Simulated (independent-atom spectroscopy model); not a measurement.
X-ray reflectivity of Co / GaAs

Model calculation of the specular X-ray reflectivity by Parratt recursion with Névot-Croce roughness and Henke factors; no beam divergence or background; θ is the grazing angle of incidence, not 2θ. Photon energy 8047.8 eV; layers from the top.

```
layer  density (g/cm³)  thickness (nm)  roughness of its top (nm)
   Co             8.71            9.91                       0.33
 GaAs             5.32       substrate                        0.5
```

(θ (°), log₁₀ R): (0.100, -0.03), (0.150, -0.05), (0.200, -0.07), (0.250, -0.11), (0.300, -0.16), (0.350, -0.31), (0.400, -0.49), (0.450, -0.76), (0.500, -1.15), (0.550, -1.65), (0.600, -2.07), (0.650, -2.09), (0.700, -2.01), (0.750, -2.03), (0.800, -2.14), (0.850, -2.35), (0.900, -2.65), (0.950, -2.99), (1.000, -3.15), (1.050, -3.06), (1.100, -2.96), (1.150, -2.94), (1.200, -3.00), (1.250, -3.14), (1.300, -3.37), (1.350, -3.64), (1.400, -3.84), (1.450, -3.82), (1.500, -3.72), (1.550, -3.65), (1.600, -3.66), (1.650, -3.74), (1.700, -3.89), (1.750, -4.10), (1.800, -4.31), (1.850, -4.41), (1.900, -4.37), (1.950, -4.29), (2.000, -4.26), (2.050, -4.29), (2.100, -4.38), (2.150, -4.53), (2.200, -4.71), (2.250, -4.86), (2.300, -4.91), (2.350, -4.88), (2.400, -4.84), (2.450, -4.83), (2.500, -4.87), (2.550, -4.97), (2.600, -5.10), (2.650, -5.24), (2.700, -5.35), (2.750, -5.39), (2.800, -5.38), (2.850, -5.37), (2.900, -5.38), (2.950, -5.43), (3.000, -5.52), (3.050, -5.64)

The reflectivity stays below one half from 0.35° on. Away from its ends the grid shows 6 minima deeper than 0.02 in log₁₀ R, and log₁₀ R is -5.6 at 3.05°.
